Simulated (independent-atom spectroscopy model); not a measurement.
**X-ray reflectivity of In / VO₂ / GaP / MgO**

Simulated: specular X-ray reflectivity by Parratt recursion with Névot-Croce roughness and Henke factors; no beam divergence or background; θ is the grazing angle of incidence, not 2θ. Photon energy 8047.8 eV; layers from the top.

| layer | density (g/cm³) | thickness (nm) | roughness of its top (nm) |
| --- | --- | --- | --- |
| In | 7.26 | 30.2 | 0.52 |
| VO₂ | 4.48 | 4.8 | 0.12 |
| GaP | 4.12 | 13.1 | 0.99 |
| MgO | 3.58 | substrate | 0.39 |

(θ (°), log₁₀ R): (0.070, -0.02), (0.090, -0.02), (0.110, -0.03), (0.130, -0.03), (0.150, -0.04), (0.170, -0.05), (0.190, -0.05), (0.210, -0.06), (0.230, -0.07), (0.250, -0.08), (0.270, -0.10), (0.290, -0.12), (0.310, -0.14), (0.330, -0.19), (0.350, -0.27), (0.370, -0.48), (0.390, -0.78), (0.410, -0.86), (0.430, -1.00), (0.450, -1.29), (0.470, -1.46), (0.490, -1.44), (0.510, -1.45), (0.530, -1.57), (0.550, -1.80), (0.570, -2.02), (0.590, -1.99), (0.610, -1.91), (0.630, -1.92), (0.650, -2.05), (0.670, -2.29), (0.690, -2.50), (0.710, -2.48), (0.730, -2.34), (0.750, -2.28), (0.770, -2.35), (0.790, -2.58), (0.810, -2.91), (0.830, -2.95), (0.850, -2.73), (0.870, -2.61), (0.890, -2.63), (0.910, -2.79), (0.930, -3.08), (0.950, -3.36), (0.970, -3.23), (0.990, -3.00), (1.010, -2.90), (1.030, -2.95), (1.050, -3.17)

The reflectivity stays below one half from 0.37° on. Away from its ends the grid shows 5 minima deeper than 0.02 in log₁₀ R, and log₁₀ R is -3.2 at 1.05°.
